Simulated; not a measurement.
input.yaml:

```yaml
crystal:
  lattice:
    - [0.0, 4.2758032074, 4.2758032074]
    - [4.2758032074, 0.0, 4.2758032074]
    - [4.2758032074, 4.2758032074, 0.0]
  atoms:
    - { symbol: Fr, position: [0.0, 0.0, 0.0] }
    - { symbol: Br, position: [0.25, 0.25, 0.25] }
basis:
  ecutwfc: 600
  ecutrho_ratio: 5
kpoints:
  mp_grid: { grid: [8, 8, 8] }
hamiltonian:
  xc: pbesol
scf:
  occupations: { method: gaussian, width: 0.05 }
output:
  forces: true
  stress: true
  eigenvalues: true
```

This is a trial structure made by placing the elements on a prototype's sites, so it needn't be the stable form.

Problem. Predict the main results.

Solution. Pressure -0.8 GPa, gap on the mesh 3.64 eV (PBEsol, scalar-relativistic).

The output:

```
Pseudopotentials: kind: paw
Pseudopotential: Fr, paw, valence charge 19, recommended cutoff 480 eV (normal), Fr.paw
Pseudopotential: Br, paw, valence charge 7, recommended cutoff 420 eV (normal), Br.paw
Crystal: 2 atoms, lattice volume = 156.345 Å³
Basis set: ecut = 600 eV, 5161 PW (Γ), exchange–correlation on 120×120×120 points (8 copies of the dense FFT grid, shifted against one another)
Bands: 17, of which v1, the nominal top of the filled ones, is band 13 counted from 1 (12 counted from 0)
Symmetry: 24 space group operations
Space group: F-43m (ITA 216), of the structure as read, at distance tolerance 5.4e-5 Å
k-points: 29 of 512 (time reversal used)
Initial density: superposition of atomic densities (chi_scale 0.1, normalization cell, long waves kept (reshape's long-wave potential 0.00 eV rms))
Initial wavefunctions: pseudopotential atomic-orbital guess
Functional: x = pbesol(κ = 0.804, μ = 0.12346), c = pbesol(β = 0.046)
```

SCF trace (energy estimate counted from the last row):
| iteration | ΔE (eV) | density residual (eV) |
| --- | --- | --- |
| 1 | -1.236 | 3.09e0 |
| 2 | -0.037 | 2.15e-1 |
| 3 | 0.011 | 1.99e-2 |
| 4 | 1.6e-03 | 1.56e-3 |
| 5 | -5.0e-06 | 3.21e-5 |
| 6 | 1.0e-06 | 1.87e-7 |
| 7 | 0.000 | 3.67e-9 |

```
SCF 1 converged in 7 iterations: F = -17284.375499 eV  dr2 = 3.67e-9
SCF converged after 7 iterations
Free energy (F): -17284.375499 eV
E sigma→0 (E₀):  -17284.375499 eV
Fermi energy:    1.438380 eV
--- Per-component energies (eV) ---
  E_band       = -619.368811
  E_kinetic    = 391.541312
  E_local      = -3778.525161  (includes V_loc(G=0)·N_el)
  E_nonlocal   = 434.818078
  E_hartree    = 1513.135171
  E_xc         = -842.019027
  E_vxc        = -272.843630  (∫ρ·V_xc dr)
  E_paw        = -13241.375078  (= ΣΔE_a)
  E_vpaw       = -420.631268  (= ΣTr[D̂ρ^β])
  E_aug_tail   = 0.000190  (compensation charges beyond the density's cutoff)
  E_ewald      = -1762.243122
  E_core_change = 0.292137  (= ΣΔE_core)
  E_smearing   =  0.000000  (= −TS)
--- Forces (eV/Å), atoms counted from 1 ---
  atom   1  Fr     0.00000000     0.00000000     0.00000000
  atom   2  Br     0.00000000     0.00000000     0.00000000
--- Stress (GPa, compression-positive) ---
       -0.752357       0.000000       0.000000
        0.000000      -0.752357       0.000000
        0.000000       0.000000      -0.752357
  P = ⅓ Tr σ = -0.7524 GPa (-7.524 kbar)
--- Band table (eV; the first three rows and the last of 29) ---
  k-point 0: bands = ["-51.1468", "-51.1468", "-51.1455", "-51.1455", "-51.1455", "-22.1986", "-12.2861", "-5.9446", "-5.9446", "-5.9446", "-0.5554", "-0.5554", "-0.5554", "3.2554", "6.7158", "6.7158", "7.3855"]
  k-point 1: bands = ["-51.1468", "-51.1468", "-51.1455", "-51.1455", "-51.1455", "-22.1983", "-12.2884", "-5.9482", "-5.9482", "-5.9473", "-0.5693", "-0.5441", "-0.5441", "3.4468", "6.5740", "6.5740", "7.2034"]
  k-point 2: bands = ["-51.1468", "-51.1468", "-51.1455", "-51.1455", "-51.1455", "-22.1977", "-12.2939", "-5.9568", "-5.9568", "-5.9543", "-0.5904", "-0.5171", "-0.5171", "3.9461", "6.4412", "6.4412", "6.7462"]
  k-point 28: bands = ["-51.1468", "-51.1468", "-51.1455", "-51.1455", "-51.1455", "-22.1962", "-12.3068", "-6.0245", "-6.0040", "-5.8945", "-0.6672", "-0.4556", "-0.3806", "5.2310", "5.5371", "6.6303", "7.1210"]
```

Absolute energies hang on the potentials; compare differences alone.

Kohn–Sham gaps of semilocal functionals lie under measured ones, often by a third or more. For elements this heavy, spin–orbit coupling would shift levels and gaps; it isn't included here.

Run times: of two timed runs behind this (PBEsol single point; inputs of 2 atoms), the shorter needed 3.3 s of wall time and the longer 18 s, on 4 threads (processor not recorded). Launch command: `dft run input.yaml --threads 4 --pin off --max-ram 4096MiB --backend cpu --events-out ev --progress --plain --runs-dir out`. The program was a development build.
